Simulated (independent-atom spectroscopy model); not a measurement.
**Ion backscattering of BaBe₁₃**

Material: BaBe₁₃, density 2.803 g/cm³ (from a DFT-relaxed cell). Calculated for a thin film: kinematic factor at the mean atomic weight, Rutherford cross section in the laboratory frame with L'Ecuyer screening, area = atoms × cross section. Energy loss, isotope splitting and nuclear resonances are left out, resolution is ideal, and atoms about as light as the ion give no peak.

Conditions: 2 MeV ⁴He ions, scattering angle 160°.

```csv
energy (keV),assignment,relative intensity,kinematic factor,cross section (b/sr)
313,Be,4.4,0.1564,0.0145
1786,Ba,100.0,0.8931,4.27
```
